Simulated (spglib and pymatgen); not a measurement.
Film: TaSe2, P6₃/mmc (No. 194), a = b = 3.4766 Å, c = 13.4184 Å, α = β = 90.00°, γ = 120.00°.

Substrate: MgO, Fm-3m (No. 225), a = b = c = 4.1940 Å, α = β = γ = 90.00°; face (001).

Q: Find a small coincidence cell for low-index faces of TaSe2 on MgO (001), and its misfit.

A: Several could match; the one computed here: lattice matching after Zur and McGill, cells up to 250 Å², about 3 % in length and 1 % in angle, strain as put on the film; geometry alone, chemistry at the interface ignored.

| film face | film meshes | substrate meshes | area (Å²) | side 1 (Å) | side 2 (Å) | angle (°) | strain 1 (%) | strain 2 (%) |
|---|---|---|---|---|---|---|---|---|
| (001) | 5 | 6 | 52.8 | 5.93 | 9.38 | 71.6 | -1.5 | +2.0 |
| (100) | none | – | – | – | – | – | – | – |
| (110) | 2 | 18 | 158.3 | 5.93 | 26.69 | 90.0 | -1.5 | -0.5 |
| (101) | none | – | – | – | – | – | – | – |

MgO: Coordinates from mp-1265 of the Materials Project (computed, not measured).

Structure: Materials Project mp-500, relaxed with DFT. Worked out with spglib and pymatgen to 0.01 Å.
